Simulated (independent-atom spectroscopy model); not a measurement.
## Data sheet for CeCuSb₂ from an independent-atom model

Density 7.654 g/cm³ (from a DFT-relaxed cell); formula mass 447 g/mol; mass fractions Ce 31.3 %, Cu 14.2 %, Sb 54.5 %.

**Ion backscattering.** Simulated ion backscattering from a thin film (Rutherford cross sections with L'Ecuyer screening, mean atomic weights, no energy loss or resonances); ideal resolution, and atoms about as light as the ion give no peak.

Conditions: 1 MeV ⁴He ions, scattering angle 165°.

| energy (keV) | assignment | relative intensity | kinematic factor | cross section (b/sr) |
| --- | --- | --- | --- | --- |
| 780 | Cu | 16.2 | 0.7804 | 4.44 |
| 879 | Sb | 100.0 | 0.8787 | 13.7 |
| 894 | Ce | 64.5 | 0.8937 | 17.6 |

**Neutron scattering length density.** Computed from tabulated neutron scattering lengths and cross sections; absorption goes as the wavelength, and magnetic scattering is left out.

Wavelength 4.75 Å.

| Quantity | Value |
| --- | --- |
| Scattering length density | 2.44 × 10⁻⁶ Å⁻² |
| Critical q | 0.0111 Å⁻¹ |
| Absorption coefficient | 0.387 cm⁻¹ |
| Incoherent coefficient | 0.00567 cm⁻¹ |
| N × coherent cross section (no crystal structure) | 0.188 cm⁻¹ |
| 1/e length, absorption and incoherent | 25.4 mm |
| X-ray scattering length density at Cu Kα (rₑNΣf₁, Henke) | 53.8 × 10⁻⁶ Å⁻² |
